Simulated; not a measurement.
An input:

Input:
```yaml
crystal:
  lattice:
    - [3.360236205, 0.0, 0.0]
    - [-1.6801181025, 2.9100499163, 0.0]
    - [0.0, 0.0, 16.5721616267]
  atoms:
    - { symbol: Ti, position: [0.0, 0.0, 0.5] }
    - { symbol: Ti, position: [0.0, 0.0, 0.8333108238] }
    - { symbol: Ti, position: [0.0, 0.0, 0.1666891762] }
    - { symbol: S, position: [0.3333333333, 0.6666666667, 0.5861723588] }
    - { symbol: S, position: [0.3333333333, 0.6666666667, 0.9194851146] }
    - { symbol: S, position: [0.3333333333, 0.6666666667, 0.2528606843] }
    - { symbol: S, position: [0.6666666667, 0.3333333333, 0.7471393157] }
    - { symbol: S, position: [0.6666666667, 0.3333333333, 0.0805148854] }
    - { symbol: S, position: [0.6666666667, 0.3333333333, 0.4138276412] }
kpoints:
  mp_grid: { grid: [14, 14, 3] }
  band_path:
    path:
      - [[0.0, 0.0, 0.0], [0.5, 0.0, 0.0], [0.3333333333, 0.3333333333, 0.0], [0.0, 0.0, 0.0], [0.0, 0.0, 0.5], [0.5, 0.0, 0.5], [0.3333333333, 0.3333333333, 0.5], [0.0, 0.0, 0.5]]  # Γ-M-K-Γ-A-L-H-A
      - [[0.5, 0.0, 0.5], [0.5, 0.0, 0.0]]  # L-M
      - [[0.3333333333, 0.3333333333, 0.5], [0.3333333333, 0.3333333333, 0.0]]  # H-K
    npoints: 12
basis: { xc_grid: 2 }
hamiltonian:
  xc: pbe
  dispersion: d3bj
  pseudopotentials: { paw: { folder: ./paw }, kind: paw }
scf:
  n_extra_bands: 18
  convergence: { dr2_threshold: 0.0000000001 }
  occupations: { method: gaussian, width: 0.05 }
checkpoint: { write: metal.run }
output:
  forces: true
  stress: true
  eigenvalues: true
  cutoff_correction: 700 eV
  dos:
    e_range: [-15.0, 12.0]
    de: 0.05
    nscf_kmesh: { grid: [21, 21, 4] }
    projected: { site_lists: { cell: [S, Ti] } }
```

Question: How many symmetry operations and irreducible k-points will the run report?

Answer: 12 operations, 64 of 588 k-points.

Question: With a cutoff of 420 eV, how many plane waves at Γ?

Answer: 3211.

It took roughly 100 core-seconds on shared server cores.

Space group P-3m1 (CdI2 type). The cell was relaxed with PBE+D3(BJ) under the symmetry of its start. No spin polarisation was allowed.

Potentials: the earlier of the program's two PAW sets.

The program is a plane-wave DFT code.
